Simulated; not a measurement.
Input:

Input:
```yaml
crystal:
  lattice:
    - [0.0, 2.040823864, 2.040823864]
    - [2.040823864, 0.0, 2.040823864]
    - [2.040823864, 2.040823864, 0.0]
  atoms:
    - { symbol: Au, position: [0.0, 0.0, 0.0] }
kpoints:
  mp_grid: { grid: [17, 17, 17] }
  band_path:
    path:
      - [[0.0, 0.0, 0.0], [0.5, 0.0, 0.5], [0.625, 0.25, 0.625]]  # Γ-X-U
      - [[0.375, 0.375, 0.75], [0.0, 0.0, 0.0], [0.5, 0.5, 0.5], [0.5, 0.25, 0.75], [0.5, 0.0, 0.5]]  # K-Γ-L-W-X
    npoints: 18
basis: { xc_grid: 2 }
hamiltonian:
  xc: pbesol
  pseudopotentials: { paw: { folder: ./paw }, kind: paw }
scf:
  n_extra_bands: 8
  convergence: { dr2_threshold: 0.0000000001 }
  occupations: { method: gaussian, width: 0.1 }
checkpoint: { write: metal.run }
output:
  forces: true
  stress: true
  eigenvalues: true
  cutoff_correction: 700 eV
  dos:
    e_range: [-15.0, 12.0]
    de: 0.05
    nscf_kmesh: { grid: [26, 26, 26] }
    projected: { site_lists: { cell: [Au] } }
```

Output (shortened):

```
Pseudopotential: Au, paw, valence charge 19
Functional definition: PBEsol
Crystal: 1 atoms, lattice volume = 17.000 Å³
Basis set: ecut = 420 eV, 331 PW (Γ), exchange–correlation on 40×40×40 points (8 copies of the dense FFT grid, shifted against one another)
Bands: 18, of which v1, the nominal top of the filled ones, is band 10 counted from 1 (9 counted from 0)
Symmetry: 48 space group operations
Space group: Fm-3m (ITA 225), of the structure as read, at distance tolerance 2.6e-5 Å
k-points: 165 of 4913
SCF iter   1: F=—  HF=-13009.166998 eV  |F-HF|=—  |Δ(HF+E_count)|=         —  Δρ=7.49e-2  dr2=1.05e0  ethr=3.10e-3  ⟨swp⟩=4.6  Hψ=13718  notcnv=0  defer=58
preconditioner: auto → none
SCF iter   2: F=—  HF=-13008.903597 eV  |F-HF|=—  |Δ(HF+E_count)|=   2.63e-1  Δρ=3.39e-2  dr2=2.09e-1  ethr=3.10e-3  ⟨swp⟩=2.0  Hψ=5066  notcnv=0  defer=604
SCF iter   3: F=—  HF=-13008.840138 eV  |F-HF|=—  |Δ(HF+E_count)|=   6.35e-2  Δρ=5.01e-3  dr2=1.71e-3  ethr=1.10e-3  ⟨swp⟩=2.2  Hψ=3864  notcnv=0  defer=606
SCF iter   4: F=—  HF=-13008.841617 eV  |F-HF|=—  |Δ(HF+E_count)|=   1.48e-3  Δρ=6.12e-4  dr2=4.34e-5  ethr=9.03e-6  ⟨swp⟩=2.0  Hψ=4300  notcnv=0  defer=606
SCF iter   5: F=—  HF=-13008.841618 eV  |F-HF|=—  |Δ(HF+E_count)|=   1.18e-6  Δρ=2.28e-5  dr2=3.36e-8  ethr=2.28e-7  ⟨swp⟩=2.7  Hψ=4113  notcnv=0  defer=606
SCF iter   6: F=—  HF=-13008.841615 eV  |F-HF|=—  |Δ(HF+E_count)|=   3.20e-6  Δρ=8.14e-6  dr2=9.86e-9  ethr=1.77e-10  ⟨swp⟩=2.4  Hψ=3285  notcnv=0  defer=606
SCF iter   7: F=-13008.841615 eV  HF=-13008.841615 eV  |F-HF|=5.46e-12  |Δ(HF+E_count)|=   2.99e-9  Δρ=3.50e-7  dr2=5.32e-12  ethr=1.00e-12  ⟨swp⟩=8.1  Hψ=15125  notcnv=0
SCF 1 converged in 7 iterations: F = -13008.841615 eV  dr2 = 5.32e-12
NSCF: frozen V_eff on 110 k-points
NSCF: frozen V_eff on 511 k-points
SCF converged after 7 iterations
Free energy (F): -13008.841615 eV
Harris-Foulkes:  -13008.841615 eV  (|F-HF|=5.46e-12)
Internal energy: -13008.839533 eV  (E = F + TS)
E sigma→0 (E₀):  -13008.840574 eV
Entropy (-TS):   -0.002082 eV (-2.082 meV/atom)
Estimated correction to a cutoff of 700 eV: -0.000998 eV
Fermi energy:    20.569853 eV
--- Per-component energies (eV) ---
  E_band       = -210.844824
  E_kinetic    = 577.759742
  E_local      = -1697.903133  (includes V_loc(G=0)·N_el)
  E_nonlocal   = 101.521502
  E_hartree    = 733.447355
  E_xc         = -214.036708
  E_vxc        = -260.964392  (∫ρ·V_xc dr)
  E_paw        = -9590.363643  (= ΣΔE_a)
  E_vpaw       = -398.154838  (= ΣTr[D̂ρ^β])
  E_aug_tail   = 0.001670  (compensation charges beyond the density's cutoff)
  E_ewald      = -2919.575845
  E_core_change = 0.309527  (= ΣΔE_core)
  E_smearing   = -0.002082  (= −TS)
  E_closure    =  0.000000  (closes the sum)
  Σ components = -13008.841615   (vs F -13008.841615, Δ=0.00e0)
  [band-id]    e_kinetic+e_local+e_nonlocal+2·e_hartree+e_vxc+e_vpaw+e_augmentation_tail = -210.844739   (vs E_band -210.844824, Δ=8.44e-5)
--- Forces (eV/Å), atoms counted from 1 ---
  atom   1  Au     0.00000000     0.00000000     0.00000000
  max |Σ_I F_I| component: 0.0 eV/Å
--- Stress (GPa, compression-positive) ---
       -0.000422       0.000000       0.000000
        0.000000      -0.000422       0.000000
        0.000000       0.000000      -0.000422
  P = ⅓ Tr σ = -0.0004 GPa (-0.004 kbar)
--- Band table (eV; the first three rows and the last of 165) ---
  k-point 0: bands = ["-85.1437", "-36.3538", "-36.3538", "-36.3538", "10.4796", "15.7484", "15.7484", "15.7484", "17.2903", "17.2903", "34.8691", "38.8731", "38.8731", "38.8731", "43.7613", "48.2551", "48.2551", "48.2551"]
  k-point 1: bands = ["-85.1433", "-36.3614", "-36.3550", "-36.3550", "10.6012", "15.7078", "15.7908", "15.7908", "17.2709", "17.2709", "35.0131", "38.0915", "39.0181", "39.0181", "44.4276", "46.9027", "47.5828", "47.5828"]
  k-point 2: bands = ["-85.1422", "-36.3831", "-36.3583", "-36.3583", "10.9551", "15.6071", "15.8992", "15.8992", "17.2337", "17.2337", "35.3203", "36.5220", "39.4256", "39.4256", "43.9733", "46.1855", "46.1855", "47.1298"]
  k-point 164: bands = ["-85.1279", "-36.5092", "-36.4958", "-36.4387", "14.4607", "15.0900", "15.4212", "17.1596", "18.7867", "24.7481", "26.6024", "27.1485", "30.0714", "42.6036", "42.7431", "45.1028", "48.0887", "51.7576"]
```

Cost: about 11 core-seconds (a rough figure) on shared cores.

The PBEsol relaxation kept the symmetry of its start. Scalar-relativistic: spin–orbit coupling is off unless named, which matters more the heavier the elements.

Potentials: the earlier of the program's two PAW sets. The files were generated under PBE; for other functionals the program regenerates the frozen cores, and for LDA and PBEsol the local potential too.

The program is a plane-wave DFT code.
